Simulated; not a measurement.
ZnO (rock salt), relaxed and computed with several functionals (plane waves, PAW).

```
functional  a (Å)  gap (eV)  B₀ by P(V) fit (GPa)
----------  -----  --------  --------------------
r²SCAN          ?         ?                     ?
PBE         4.330      0.75                   165
HSE06       4.274      2.71                   188
PBEsol      4.265      0.87                   187
LDA         4.213      1.11                   207
```

**Question.** Fill in the missing entries.

**Answer.** 
- r²SCAN, a (Å): 4.267
- r²SCAN, gap (eV): 1.57
- r²SCAN, B₀ by P(V) fit (GPa): 193

Not the usual ambient phase: ZnO, rock salt. All cells were relaxed under the symmetry of their starts (and spin orders); stability against distortions was not tested throughout.

Potentials: the later of the program's two PAW sets.

The program is a plane-wave DFT code.
